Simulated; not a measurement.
# AgAt (space group F-43m, from a cell of AgI)

The computed numbers are results of r²SCAN, scalar-relativistic (no spin polarisation) in a plane-wave PAW code at 600 eV, Γ-centred 8×8×8 mesh, 0.05 eV Gaussian smearing; PAW files: the program's generated set soft_2.

```
CELL_PARAMETERS angstrom
0.00000 3.38084 3.38084
3.38084 0.00000 3.38084
3.38084 3.38084 0.00000
ATOMIC_POSITIONS crystal
Ag 0.00000 0.00000 0.00000
At 0.75000 0.75000 0.75000
```

The start was a prototype's sites filled with these elements, not a measured cell.

The cell above was scaled in volume, its shape and atoms being fixed by the lattice's symmetry. Energies are counted from the cell above.

```tsv
V (Å³/atom)	ΔE (meV/atom)	P from the stress (GPa)
37.097	5.74	1.24
37.870	1.39	0.58
38.643	0.00	0.01
39.416	1.23	-0.50
40.189	4.76	-0.95
41.348	13.80	-1.53
```

Question: Do the energies and the pressures agree? Compare −ΔE/ΔV between neighbouring points (1 meV/Å³ = 0.1602 GPa) with the mean of their pressures.

Answer: 
```tsv
interval (Å³/atom)	−ΔE/ΔV (GPa)	mean P (GPa)
37.10 to 37.87	0.9	0.9
37.87 to 38.64	0.3	0.3
38.64 to 39.42	-0.3	-0.2
39.42 to 40.19	-0.7	-0.7
40.19 to 41.35	-1.2	-1.2
```
They differ by 0.01 GPa at most.

Question: What do the two routes give for V0, B0 and B0′?

Answer: A third-order Birch–Murnaghan fit of the energies: V0 = 38.65 Å³/atom, B0 = 27 GPa, B0′ = 5.3. A polynomial of P in ln V, with B = −dP/d ln V at P = 0: V0 = 38.65 Å³/atom, B0 = 27 GPa, B0′ = 5.3.

B0·V0 = 27.0 GPa × 38.65 Å³ = 6.52 eV/atom sets the scale: near the minimum ΔE ≈ ½ B0 V0 x², with x = V/V0 − 1, and a pressure of 0.27 GPa squeezes the volume by about 1 %. At the ends of the curve: x = −4.0 % predicts 5.3 meV/atom and the run gives 5.7; x = +7.0 % predicts 15.9 meV/atom and the run gives 13.8. The curve is steeper than the parabola on the compressed side and flatter on the expanded side: the bulk modulus rises with pressure.

For elements this heavy, spin–orbit coupling would shift levels and gaps; it isn't included here. The cutoff lies a little under the one recommended for one of the datasets.

Timing: 6 of the runs behind this (r2SCAN single point; inputs of 2 atoms) took 14 to 71 s of wall time each (median 16 s), on 2 threads of Arm Neoverse N1. Launch command: `dft run input.yaml --threads 2 --pin off --max-ram 3072MiB --backend cpu --events-out ev --progress --plain --runs-dir out`. The hosts were shared, and the program was a development build.
